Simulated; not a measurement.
The guess for Mg₂TeS was proposed by analogy with related compounds (I-42d, No. 122). Its size is a guess.

```cif
data_structure
_symmetry_space_group_name_H-M 'I-42d'
_symmetry_Int_Tables_number 122
_cell_length_a 6.0200
_cell_length_b 6.0200
_cell_length_c 12.0400
_cell_angle_alpha 90.000
_cell_angle_beta 90.000
_cell_angle_gamma 90.000
_cell_volume 436.33
loop_
_atom_site_label
_atom_site_type_symbol
_atom_site_symmetry_multiplicity
_atom_site_Wyckoff_symbol
_atom_site_fract_x
_atom_site_fract_y
_atom_site_fract_z
_atom_site_occupancy
Mg1 Mg 8 d 0.28000 0.75000 0.12500 1
Te1 Te 4 a 0.00000 0.50000 0.25000 1
S1 S 4 b 0.50000 0.00000 0.25000 1
```

All numbers below come from DFT PBE, scalar-relativistic, plane waves, PAW. Cutoff 420 eV, Gaussian smearing, Γ-centred meshes. Cell and atoms relax first on a coarse mesh, the cell is then made exact in the group found at 0.06 to 0.08 Å, and last on a converged mesh; the steps can't lower the symmetry of their start. No spin polarisation.

A guess keeps its type if space group and coordination stay and the shape of the cell changes little (axis ratios within about 15 %, angles within 6°); the volume may change.

**Question.** Will the relaxed cell still be of the starting type?

**Answer.** It keeps its type. The symmetry stays I-42d (No. 122). The volume per atom grows by 3.4 %, from 27.3 to 28.2 Å³. The shortest distance goes from 2.51 Å (Mg–S) to 2.49 Å (Mg–S). The ratio c/a of the conventional cell changes by a factor of 0.99. Counting neighbours within 15 % of an atom's shortest distance, the start has Mg 4, S 4, Te 4 and the end Mg 4, S 4, Te 4.

The last run used a 6×6×6 mesh for its 8-atom cell and Gaussian smearing of 0.02 eV. These runs have no spin–orbit coupling, which can matter for Te. A later test with randomly moved atoms came back to the same energy, though modes that don't fit the test's cell weren't probed.

Run times: of two of the runs behind this (PBE cell relaxation; inputs of 8 atoms), the shorter took 62 s of wall time and the longer 4.8 min, on one thread of AMD EPYC 7571. Launch command: `dft run input.yaml --threads 1 --pin off --max-ram 2560MiB --backend cpu --events-out ev --progress --plain --runs-dir out`. The hosts were shared with other jobs. The program was a development build.
